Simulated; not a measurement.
Al₄C₃:
```
Al4C3
1.0
    1.67737     0.96843     8.37413
   -1.67737     0.96843     8.37413
    0.00000    -1.93687     8.37413
Al C
4 3
Direct
  0.87011   0.87011   0.87011
  0.12989   0.12989   0.12989
  0.70652   0.70652   0.70652
  0.29348   0.29348   0.29348
  0.78325   0.78325   0.78325
  0.21675   0.21675   0.21675
  0.00000   0.00000   0.00000
```

Relaxed with PBE. Special points in fractions of this cell's reciprocal vectors: Γ (0.000, 0.000, 0.000); T (0.500, 0.500, 0.500); H2 (0.824, 0.176, 0.500); H0 (0.500, -0.176, 0.176); L (0.500, 0.000, 0.000); S0 (0.338, -0.338, 0.000); S2 (0.662, 0.000, 0.338); F (0.500, 0.000, 0.500).

### Question
List the band energies nearest the valence-band maximum at these points for plane-wave PAW PBE.

### Answer
In eV from the valence-band maximum; about four levels below and three above (degenerate sets whole), none deeper than 8.9 eV; points with the same levels are listed once.

```
k                         below           above
--  ---------------------------  --------------
Γ   -0.79 -0.79 -0.35 0.00 0.00  2.90 4.04 5.39
T       -0.69 -0.69 -0.06 -0.06  3.17 4.83 5.42
H2      -3.21 -3.04 -2.12 -1.23  2.29 3.47 4.49
L       -2.62 -2.13 -1.84 -0.68  1.33 2.64 3.53
S0      -3.27 -2.84 -2.25 -1.23  2.28 3.46 4.38
F       -2.66 -1.91 -1.33 -0.87  1.41 2.46 3.60
```

Space group R-3m. The workflow started from a Materials Project entry (that database holds measured and hypothetical structures alike); the Crystallography Open Database files this formula in space group No. 166, but the cells were not matched. Whether it is the stable phase at ambient conditions was not checked. Symmetry was held in the PBE relaxation; whether a distortion lowers the energy is not shown.

Potentials: the later of the program's two PAW sets.
